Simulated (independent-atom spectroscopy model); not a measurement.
## SiCu₄P₈: X-ray fluorescence

Material: SiCu₄P₈, density 4.178 g/cm³ (from a DFT-relaxed cell). Calculated with the Sherman equation for a thick sample under monochromatic light: primary fluorescence only, ideal detector. Only a fixed set of main lines is modelled (Kα, Kβ; from Sc Lℓ, Lη, Lα, Lβ1-4,6,15, Lγ1-3; from Gd Mα and Mβ, which are rough), and Siegbahn partners within 80 eV are merged at their weighted mean. Lines under 1 keV or 0.3 % are left out.

Conditions: 59.54 keV photons, incidence 45°, take-off 45° from the surface.

| energy (keV) | assignment | relative intensity | depth (μm) |
| --- | --- | --- | --- |
| 8.041 | Cu Kα1,2 | 100.0 | 26 |
| 8.905 | Cu Kβ1,3 | 17.8 | 35 |

The depth is the 1/e sampling depth of each line in this geometry.

No peak is listed for Si, P: its lines are not excited, lie outside the range or fall under the cut.
